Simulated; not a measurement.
## Predicting decay constant k from gap

The table holds gap and decay constant k of 7 crystals, one entry left out.

Levels of theory (unnamed code with an older set of its potentials): gap, decay constant k: r²SCAN, complex band structure, on cells taken as filed or relaxed beforehand.

Not checked to be the ambient phase: SiS2 (I-42d, tI12). No claim is made that these are known or stable phases: Se (R-3, hR6). Cells under pressure at the level used (negative: too large): sapphire −7 GPa. Spin–orbit coupling is left out unless named; no shift is given for CsBr, Se (R-3, hR6), SrCl2.

```csv
crystal,gap on the mesh (eV),k at mid-gap (1/Å)
sapphire (α-Al2O3),6.76,0.394
KCl (rock salt),5.84,0.404
CsBr (CsCl type),5.18,[?]
KMgF3 (cubic perovskite),8.32,0.557
"Se (R-3, hR6)",1.27,0.112
SrCl2 (fluorite),5.93,0.357
"SiS2 (I-42d, tI12)",3.54,0.326
```

**Question.** Fit ln(decay constant k) = c + s × ln(gap) by least squares to the 6 complete rows, with the units of the table, and predict the withheld value.

**Answer.** Logarithms (x, y): sapphire (1.911, −0.931); KCl (1.765, −0.906); KMgF3 (2.119, −0.585); Se (R-3, hR6) (0.239, −2.189); SrCl2 (1.780, −1.030); SiS2 (I-42d, tI12) (1.264, −1.121). Means: x̄ = 1.513, ȳ = −1.127. Sums of products about the means: Sxx = 2.346, Sxy = 1.84. Slope s = 1.84/2.346 = 0.784; intercept c = −1.127 − (0.784) × 1.513 = −2.313; r² = 0.95. For CsBr, x = 1.645, so y = −2.313 + (0.784) × 1.645 = −1.023 and decay constant k = e^(−1.023) = 0.360 1/Å.

Check against the run. The calculation gives 0.336 1/Å, 7 % below the estimate. The fitted rows scatter by 14 % (standard error of the fit), so this miss is within the scatter, in the logarithm; the row farthest from the line is SiS2 (I-42d, tI12). The usual reason for the trend: in a two-band picture k at mid-gap grows as the square root of gap times mass. The line is a summary of these rows, no law.

k is the slowest decay at mid-gap among the planes computed for each crystal, and the gap is the functional's own. Where several phases of a formula are at hand, those over 0.1 eV/atom above the lowest were not drawn (by r²SCAN where it compared them, else by the largest value; a layered or molecular lowest phase counts only with a dispersion term); other phases could lie lower still. Crystals of Pb, Bi, Tl or Hg, those whose gap spin–orbit coupling moves by over 0.3 eV, and those of Te, I or Sb with no such test at hand were not drawn. The rows are a sample with a lean to familiar crystals, kept because the fitted rows follow a line with r² over 0.75 in the expected sense, which many samples do not; the withheld row is never an end of the range. Limits of the draw: gap over 1 eV, no layered crystals, primitive or conventional cells alone; no unfamiliar magnets, and cubic perovskites only if shown or known to be stable. As a rule kept out of such tables: 4f compounds, open-shell compounds run without a Hubbard term, cells found unstable in the tests at hand, cells close to a higher symmetry, and runs set to a pressure or over 12 % in volume from the crystal's fullest run.
